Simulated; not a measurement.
**AlN: computed property card**

AlN:
Space group Fm-3m (No. 225); a = b = c = 4.034 Å, α = β = γ = 90.00°

| atom | site | symmetry | x | y | z |
|---|---|---|---|---|---|
| Al | 4b | m-3m | 0.5000 | 0.5000 | 0.5000 |
| N | 4a | m-3m | 0.0000 | 0.0000 | 0.0000 |
(The calculation used a cell of 2 atoms; values per cell refer to that cell.)

Space group Fm-3m (No. 225), rock salt; conventional cell a = 4.0345 Å, b = 4.0345 Å, c = 4.0345 Å, α = 90.00°, β = 90.00°, γ = 90.00°.

Method: PBE+D3(BJ) in a plane-wave PAW code. The cell and atoms are relaxed at this level. Other levels are named where they apply.

Cell and energy:

```
Property                                                      Result
-----------------------------------------------------  -------------
Volume per atom                                              8.21 Å³
Density                                                   4.15 g/cm³
Formation energy from the elements (no fitted shifts)  -1.34 eV/atom
```

Electronic structure:

```
Property                                                                                          Value
--------------------------------------------  ---------------------------------------------------------
Band gap                                                                             4.69 eV (indirect)
Valence-band maximum                                                                               at Γ
Conduction-band minimum                                                     at X (3 equivalent valleys)
Smallest direct gap on the standard path                                                        5.76 eV
Electron effective mass                                          0.34, 0.34, 0.58 mₑ (principal values)
Hole effective mass, band 1 of 3 at the edge    0.92 along [100], 6.0 along [110], 2.1 along [111] (mₑ)
Hole effective mass, band 2 of 3 at the edge   0.92 along [100], 0.92 along [110], 2.1 along [111] (mₑ)
Hole effective mass, band 3 of 3 at the edge  0.33 along [100], 0.26 along [110], 0.24 along [111] (mₑ)
```

Mechanics:

```
Quantity                              Value
----------------------------------  -------
Bulk modulus (Birch–Murnaghan fit)  264 GPa
Pressure derivative B′                  4.0
```

This is a known high-pressure phase of the composition, computed here at zero pressure and temperature. The PBE+D3(BJ) relaxation kept the symmetry of its start; whether a distortion lowers the energy is not shown. The volume moved by -38 % from the start of the relaxation. The references are the lowest solids computed at this level, not always the standard phases (solids in place of the gases).

Potentials: the earlier of the program's two PAW sets.
